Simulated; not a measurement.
**TiRh: strain and displacement**

```
CELL_PARAMETERS angstrom
2.98800 0.00000 0.00000
0.00000 2.98800 0.00000
0.00000 0.00000 3.35000
ATOMIC_POSITIONS crystal
Ti 0.50000 0.50000 0.50000
Rh 0.00000 0.00000 0.00000
```

Atom numbers follow the list: Ti1, Rh2.

Conventional cell: a = 2.988 Å, b = 2.988 Å, c = 3.350 Å, α = 90.00°, β = 90.00°, γ = 90.00°. Ti (atom 1) has 8 Rh at 2.70 Å and 4 Ti at 2.99 Å as nearest neighbours. Rh (atom 2) has 8 Ti at 2.70 Å and 4 Rh at 2.99 Å as nearest neighbours.

The cell is COD entry 1523124, as deposited and not checked against the literature; nothing was relaxed.

Spin polarisation is left out, and whether a magnetic state lies lower isn't shown here.

Theory: DFT, PBE, all-electron PAW with datasets made for the crystal, scalar-relativistic.


The unchanged cell is at 0.49 GPa.

In a metal, stresses and small energies carry noise from the k mesh.

x, y and z are the Cartesian axes of the cell as listed; fractional coordinates follow a strain, and an engineering shear is twice the off-diagonal strain component.

Problem. With this change (z strained by +1.5 % at fixed volume), what becomes of the energy and stress?

Solution. Energy change -1 meV/atom; stress change (xx, yy, zz, yz, xz, xy) 0.41, 0.41, -1.13, 0.00, 0.00, 0.00 GPa, compression positive.

With z strained by -1 % at fixed volume: energy change +2 meV/atom; stress change (xx, yy, zz, yz, xz, xy) -0.12, -0.12, 0.57, 0.00, 0.00, 0.00 GPa, compression positive.

Problem. With this change (atom 2 (Rh) moved by (0.0849, 0.0849, 0.0000) Å), what becomes of the energy and stress and forces?

Solution. Energy change +14 meV/atom; stress change (xx, yy, zz, yz, xz, xy) 0.71, 0.71, 0.85, 0.00, 0.00, 0.13 GPa, compression positive; change of the force on Rh2 (-0.333, -0.333, 0.000) eV/Å.

Problem. What force constant does this one finite step give for Rh2 along its displacement (all its periodic images move with it)?

Solution. k = −ΔF·u/|u|² = 3.92 eV/Å², so the force pulls the atom back.

Cost: 4 timed runs behind this (inputs of 2 atoms) needed 20 to 45 s of wall time each, on one thread (processor not recorded). The program was a development build.
